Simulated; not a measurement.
The cell whose phonons are given is a generated cell of GaCuSe2: the first start was made by placing the elements on the sites of a structure type, and the end was not matched to a known phase here, so it may be hypothetical. Known forms of GaCuSe2 include space group No. 122.

Phonons of a relaxed structure of GaCuSe2 by density-functional perturbation theory (low response-accuracy setting, no LO–TO term) at the zone centre. Level of theory: PBE (plane waves to 420 eV, PAW, scalar-relativistic). Γ-centred k-mesh 12×12×12, Fermi–Dirac smearing 0.05 eV. The values are rounded to 5 cm⁻¹; in metals and narrow-gap cells they move by 10 % and more with mesh and smearing.

```
GaCuSe2
1.0
    1.87897     1.08482     6.11478
   -1.87897     1.08482     6.11478
    0.00000    -2.16965     6.11478
Ga Cu Se
1 1 2
Cartesian
  0.00000   0.00000   0.00000
  0.00000   0.00000   9.17217
  0.00000   0.00000   4.53287
  0.00000   0.00000  13.81146
```

Space group R-3m (No. 166), AFLOW prototype ABC2_hR4_166_a_b_c (F5_1, as in NaCrS2).

```json
[
 {"q": "Γ", "wavenumbers (cm⁻¹; i marks imaginary)": "0 (×3), 45 (×2), 95 (×2), 105, 110 (×2), 150, 180"}
]
```

**Question.** What do these wavenumbers say about the structure?

**Answer.** No instability shows at these points (nothing beyond 15i cm⁻¹, the threshold used here). Other wavevectors were not sampled, so this does not prove stability.

No spin polarisation in the result.
